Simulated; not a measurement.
**A decomposition energy, worked out: SiB5**

Computed with DFT PBE, scalar-relativistic, plane waves, PAW. All cells share a 420 eV cutoff and Γ-centred k meshes spaced at most about 0.3 Å⁻¹ (about 0.25 or finer for metals, 2π included). No spin polarisation.

The zero of energy is the elements' standard structures at the same level; no fitted shifts are applied.

All energies are static (0 K, no zero-point motion).

A trial structure of SiB5 (reached from: Li5Mg type (P-6m2); relaxed: space group P-6m2 (No. 187), a = 2.874 Å, c = 6.521 Å) has a formation energy of 0.449 eV/atom. It holds B–B nets (shortest 1.64 Å). At its composition the lowest mixture among the elements and 2 reference phases computed alike (others may be missing) consists of these:

```tsv
phase	source	ΔE_f (eV/atom)
B (solid)	element	0.000
SiB3 (Imma)	Materials Project	-0.040
```

Question: Write the balanced decomposition and find its energy per atom, per formula unit and per mole of formula units.

Answer: Balancing Si and B gives SiB5 → 2 B + SiB3. The left side holds 6 atoms, and the products take 2/6 (B) and 4/6 (SiB3) of them. The mixture therefore lies at 2/6 × (0.000) + 4/6 × (-0.040) = -0.027 eV/atom. The reaction energy is -0.027 − (0.449) = -0.476 eV/atom. Times 6 atoms that is -2.856 eV per SiB5, and times 96.485 it is -276 kJ per mole of SiB5. Decomposition is downhill, so the trial structure is unstable against this mixture.
